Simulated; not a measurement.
**Relaxation: VWO$_{4}$**

Launch command:

```bash
dft run input.yaml --threads 2 --pin off --max-ram 4096MiB --backend cpu --events-out ev --progress --plain --runs-dir out
```

The input file (plane waves):

```yaml
crystal:
  lattice:
    - [0.0, 4.93482175, 0.0]
    - [4.93482175, 0.0, 0.0]
    - [2.46741087, 2.46741087, -5.34183216]
  atoms:
    - { symbol: V, position: [0.375, 0.125, 0.75] }
    - { symbol: V, position: [0.625, 0.875, 0.25] }
    - { symbol: W, position: [0.875, 0.625, 0.75] }
    - { symbol: W, position: [0.125, 0.375, 0.25] }
    - { symbol: O, position: [0.9405, 0.2624, 0.9284] }
    - { symbol: O, position: [0.7624, 0.1311, 0.4284] }
    - { symbol: O, position: [0.6311, 0.8092, 0.9284] }
    - { symbol: O, position: [0.3092, 0.4405, 0.4284] }
    - { symbol: O, position: [0.0595, 0.7376, 0.0716] }
    - { symbol: O, position: [0.2376, 0.8689, 0.5716] }
    - { symbol: O, position: [0.3689, 0.1908, 0.0716] }
    - { symbol: O, position: [0.6908, 0.5595, 0.5716] }
  symmetry: { detect: false, time_reversal: true }
kpoints:
  mp_grid: { grid: [4, 4, 4], shift: [0, 0, 0] }
magnetization:
  spin_polarized: true
scf:
  occupations: { method: cold, width: 0.2459 }
  lower_state_search: "off"
hamiltonian:
  pseudopotentials: { kind: paw }
  xc: pbe
  hubbard:
    projectors: all-electron-ortho-atomic
    sites:
      - { species: V, l: d, u_eff: 2.96 }
      - { species: W, l: d, u_eff: 2.71 }
basis:
  ecutwfc: 420
  fft_grid_basis: typed
relax:
  max_steps: 80
output:
  forces: true
  stress: true
  eigenvalues: true
  bader: true
  populations: true
  elf: true
  write_potential: true
  volumetric_format: npy
  dos:
    e_range: [-12, 8]
    de: 0.05
    projected: { site_lists: { O: [O], V: [V], W: [W] } }
  write_density: true
checkpoint:
  read: saved_state
```

Origin of the cell: a known structure type with other elements, at an estimated volume, so it need not be a known compound.

The saved state is a converged single point of the same cell, with its larger moments on V1 up, V2 up.

The program first moved the atoms by about 0.01 Å at random, to leave a saddle point that the symmetry would hold.

Steps:

| step | ΔF (meV/atom) | max force component (eV/Å) | SCF iterations | step was |
| --- | --- | --- | --- | --- |
| 1 | 0.0 | 1.008 | 31 | accepted |
| 2 | -44.2 | 0.734 | 16 | accepted |
| 3 | -59.9 | 0.577 | 27 | accepted |
| 4 | -68.9 | 0.550 | 18 | accepted |
| 5 | -80.0 | 0.871 | 20 | accepted |
| 6 | -91.3 | 0.578 | 18 | accepted |
| 7 | -98.0 | 0.493 | 18 | accepted |
| 8 | -104.9 | 0.549 | 19 | accepted |
| 9 | -109.2 | 0.316 | 20 | accepted |
| 10 | -113.9 | 0.194 | 19 | accepted |
| 11 | -114.4 | 0.058 | 18 | accepted |
| 12 | -114.4 | 0.035 | 21 | accepted |
| 13 | -114.5 | 0.006 | 22 | accepted |
| 14 | -114.5 | 0.006 | 23 | accepted |

The starting structure.

Space group I4_1/a (No. 88); the run's cell has a = 4.935 Å, b = 4.935 Å, c = 6.381 Å, α = 67.25°, β = 67.25°, γ = 90.00°. Shortest distances: O–W 1.82 Å, O–V 2.19 Å, O–O 2.54 Å, V–W 3.49 Å.

The relaxed structure.

Space group C2/c (No. 15); the run's cell has a = 4.935 Å, b = 4.935 Å, c = 6.381 Å, α = 67.25°, β = 67.25°, γ = 90.00°. Shortest distances: O–W 1.82 Å, O–V 2.11 Å, O–O 2.51 Å, V–V 3.06 Å, W–W 3.20 Å, V–W 3.55 Å.

```
CELL_PARAMETERS angstrom
0.00000 4.93482 0.00000
4.93482 0.00000 0.00000
2.46741 2.46741 -5.34183
ATOMIC_POSITIONS crystal
V 0.41629 0.16568 0.66842
V 0.58496 0.83435 0.33108
W 0.84610 0.59548 0.80882
W 0.15516 0.40455 0.19068
O 0.07947 0.30851 0.91431
O 0.81766 0.12455 0.40129
O 0.50726 0.77696 0.91431
O 0.28210 0.47391 0.40128
O 0.92182 0.69152 0.08519
O 0.18363 0.87545 0.59822
O 0.49403 0.22307 0.08518
O 0.71920 0.52610 0.59821
```

```
Free energy lowered by                                  : 114.5 meV/atom
Final pressure                                          : 7.90 GPa
Relaxation steps listed                                 : 14
Gap on the mesh                                         : 0.50 eV
Site moments at the end (small spheres, which read low) : V1 +2.2, V2 +2.2 μB
Total moment                                            : 6.00 μB
```

Caveats: no spin-orbit coupling, though heavy elements are present; the SCF threshold is looser than advised for a stress; the magnetic state was chosen at the start cell and may not be the lowest after relaxing; the program displaced the start to leave a saddle point; wide smearing.

Time: 30 min on 2 threads of Arm Neoverse V2, on a shared host, peak memory 0.94 GiB, from a saved density.
